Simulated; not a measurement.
Nb2O5:
Space group C2/m (No. 12); a = 12.8689 Å, b = 3.8204 Å, c = 3.9580 Å, α = γ = 90.00°, β = 90.66°

```
atom  site  symmetry       x       y       z
----  ----  --------  ------  ------  ------
Nb      4i         m  0.1466  0.0000  0.0623
O       4i         m  0.1489  0.0000  0.5132
O       2a       2/m  0.0000  0.0000  0.0000
O       4i         m  0.1848  0.5000  0.0038
```
(The calculation used a cell of 7 atoms; values per cell refer to that cell.)

Relaxed with PBEsol.

Q: Decompose the optical modes at the zone centre into irreducible representations, and say which are infrared and Raman allowed.

A: Point group 2/m: Γ_opt = 6Ag + 3Au + 3Bg + 6Bu. Infrared: Au, Bu. Raman: Ag, Bg.

Q: Assign frequencies (DFPT, plane-wave PAW PBEsol; without the LO–TO term).

A: Ag 119, Bg 134, Au 143, Bu 202, Bg 210, Au 215, Ag 225, Ag 285, Bu 294, Bu 305, Ag 349, Bu 364, Ag 484, Au 485, Bg 632, Bu 681, Ag 695, Bu 812 cm⁻¹.

Subscripts of B labels follow the axes of the standard setting.

The workflow started from a Materials Project entry (that database holds measured and hypothetical structures alike); the Crystallography Open Database copy checked does not list it. COD files the formula under space group No. 3, 15, 139, so this cell is another polymorph or a model. Whether it is the stable phase at ambient conditions was not checked. The cell was relaxed with PBEsol under the symmetry of its start; of distortions, only those at the zone centre were tested. No spin polarisation was allowed.

Potentials: the later of the program's two PAW sets.
